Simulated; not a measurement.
The relaxed structure here is a generated cell of GeSe: the first start was made by placing the elements on the sites of a structure type, and the end was not matched to a known phase here, so it may be hypothetical. Known forms of GeSe include space group No. 62.

One stationary structure of GeSe. Space group P6₃mc (No. 186). The numbers are results of PBEsol (plane waves to 420 eV, PAW, scalar-relativistic), not measurements.

Space group P6₃mc (No. 186); a = b = 3.7572 Å, c = 7.6435 Å, α = β = 90.00°, γ = 120.00°

```tsv
atom	site	symmetry	x	y	z
Se	2b	3m.	0.3333	0.6667	0.2197
Ge	2a	3m.	0.0000	0.0000	0.0320
```

| Quantity | Value |
|---|---|
| Volume per atom | 23.36 Å³ |
| Band gap | no gap (metallic) |
| Density of states at the Fermi level | about 0.11 states/eV/atom (0.05 eV Fermi–Dirac broadening, 14×14×6 k-mesh) |
| Shortest distances | Ge–Se 2.60 Å |
| k-mesh | 14×14×6 |

Band energies at high-symmetry points (eV from the Fermi level; labels of this space group; no spin-orbit coupling), from −5 eV up to 2.2 eV:

```csv
point,energies
Γ,-3.38 -2.10 -2.10 -1.91 -1.91 -0.07 1.33
M,-3.72 -2.86 -2.13 -1.67 -0.31 1.21 1.75
K,-4.50 -4.22 -4.22 -0.45 1.88 1.88
A,-2.01 -2.01 -2.01 -2.01 -1.54 -1.54 2.09 2.09
L,-4.56 -4.56 -3.35 -3.35 -3.25 -3.25 1.25 1.25
H,-3.46 -3.46 -2.82 -2.82 0.05 0.05
```

No spin polarisation in the result.

The run could not lose the symmetry of its start, so the end can be a saddle point.

It was reached from a disturbed copy of a P6₃/mmc (No. 194) cell (NiAs type), against which it lies -0.03 eV/atom.
